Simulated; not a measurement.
A starting guess for YN:

```
CELL_PARAMETERS angstrom
      0.00000     2.35727     2.35727
      2.35727     0.00000     2.35727
      2.35727     2.35727     0.00000
ATOMIC_POSITIONS crystal
  N  0.00000 0.00000 0.00000
  Y  0.50000 0.50000 0.50000
```

What pressure does plane-wave PAW r²SCAN find here?

24.3 GPa.

Cell and atoms are relaxed under the start's symmetry. What changes?

The volume grows by 12.0 % and the energy changes by -108 meV/atom; space group Fm-3m. Structure at the end of this relaxation, on a 9×9×9 k-mesh:
```
CELL_PARAMETERS angstrom
      0.00000     2.44791     2.44791
      2.44791     0.00000     2.44791
      2.44791     2.44791     0.00000
ATOMIC_POSITIONS crystal
  N  0.00000 0.00000 0.00000
  Y  0.50000 0.50000 0.50000
```

The r²SCAN relaxation kept the symmetry of its start. The run is not spin-polarised.

Potentials: the later of the program's two PAW sets.
